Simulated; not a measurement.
Crystals of one structure type (CsCl type), relaxed and computed with an electronic-structure code at the PBEsol level (PAW).

| crystal | a (Å) | ΔH_f (eV/atom) | spin order, net moment (μB/atom) | B₀ by P(V) fit (GPa) |
|---|---|---|---|---|
| SiGe | 3.197 | 0.41 | not spin-polarised | 85.1 |
| MnGe | 2.894 | 0.04 | ferromagnetic; net 0.43 | 188 |
| NiGe | 2.929 | -0.12 | moments vanished | 154 |
| GePd | 3.118 | -0.30 | not spin-polarised | 142 |
| GePt | 3.142 | -0.16 | not spin-polarised | 171 |

Spin orders computed, not proven ground states: MnGe, CsCl type ferromagnetic. Constructed cells (a structure type filled with these elements, in neither database checked): SiGe, CsCl type; MnGe, CsCl type; NiGe, CsCl type; GePd, CsCl type; GePt, CsCl type. Began spin-polarised and lost the moments: NiGe, CsCl type. Unstable at this level: SiGe, CsCl type. All cells were relaxed under the symmetry of their starts (and spin orders); stability against distortions was not tested throughout. Named crystals with no word on spin ran without spin polarisation. Scalar-relativistic: spin–orbit coupling is off unless named, which matters more the heavier the elements.

Potentials: the earlier of the program's two PAW sets. The files were generated under PBE; for other functionals the program regenerates the frozen cores, and for LDA and PBEsol the local potential too.

Formation energies count from the lowest solids of the elements computed at the same level, not from gases.
